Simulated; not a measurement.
A relaxed structure of CoO is spoiled in several ways and relaxed again each time (noise and exchanges are one random draw each; squeezed and stretched starts keep its symmetry, which their runs cannot lower; pressure is positive under compression). The numbers are results of r2SCAN (plane waves to 500 eV, PAW, scalar-relativistic), not measurements.

Space group F-43m (No. 216); a = 4.5421 Å, b = 4.5421 Å, c = 4.5421 Å, α = 90.00°, β = 90.00°, γ = 90.00°

| atom | site | symmetry | x | y | z |
|---|---|---|---|---|---|
| Co | 4b | -43m | 0.5000 | 0.5000 | 0.5000 |
| O | 4c | -43m | 0.2500 | 0.2500 | 0.2500 |
(The calculation used a cell of 2 atoms; values per cell refer to that cell.)

```csv
change,first pressure (GPa),first V (Å³/atom),released (eV/atom),moves,outcome,final group,E − E(parent) (eV/atom)
with every coordinate shifted by Gaussian noise of σ = 0.2 Å,5.4,11.71,0.22,9,returns to the parent,F-43m,0.000
squeezed uniformly to 80 % of its volume,…,9.37,…,5,…,…,…
```

**Question.** Some entries are withheld; supply them.

**Answer.** 
- squeezed uniformly to 80 % of its volume, first pressure (GPa): 42.4
- squeezed uniformly to 80 % of its volume, released (eV/atom): 0.27
- squeezed uniformly to 80 % of its volume, outcome: returns to the parent
- squeezed uniformly to 80 % of its volume, final group: F-43m
- squeezed uniformly to 80 % of its volume, E − E(parent) (eV/atom): 0.000

First-step values come from each run's starting, coarser k-mesh (9×9×9). Each cell has its own k-point mesh; energy differences are given only to the digits this allows. Spin states reached: ferromagnetic; spin orders were not searched systematically. Real CoO is an antiferromagnetic insulator. No Hubbard U is applied.

The runs began from a structure in Materials Project; this end point is another cell, not compared with measured phases.
